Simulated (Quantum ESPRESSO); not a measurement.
```
CELL_PARAMETERS angstrom
      0.00000     5.32374     5.32374
      5.32374     0.00000     5.32374
      5.32374     5.32374     0.00000
ATOMIC_POSITIONS crystal
  K  0.75000 0.75000 0.75000
  K  0.25000 0.25000 0.25000
  Sn 0.00000 0.00000 0.00000
  Br 0.24550 0.24550 0.75450
  Br 0.75450 0.75450 0.24550
  Br 0.75450 0.24550 0.24550
  Br 0.24550 0.75450 0.75450
  Br 0.24550 0.75450 0.24550
  Br 0.75450 0.24550 0.75450
```
The geometry is a computed Materials Project entry, not a measured one. It is K2SnBr6 in Fm-3m; whether this form has been observed was not checked. Stability against distortions was not tested. Forces on the atoms reach 0.20 eV/Å at this level.

A lattice sum over point charges, one formal value an element (K +1, Sn +4, Br -1), with no Sternheimer factor, costs far less than a self-consistent run. Taken along the main axis of each site's self-consistent tensor, it gives:

```json
[
 {"site": "Br (atoms 4, 5, 6, 7, 8, 9)", "V along that axis, point charges (a.u.)": "0.046"}
]
```

Task: How do the values of PBE PAW (JTH datasets; density from pw.x of a modified build of Quantum ESPRESSO, gradients reconstructed from it by a script) compare?

Result: 
```csv
site,"Vzz, PAW (a.u.)",PAW over point charges
Br,3.565,78
```
  Cores are frozen. Against all-electron runs on small test molecules, this scheme's |Vzz| missed by −5 % on Br.
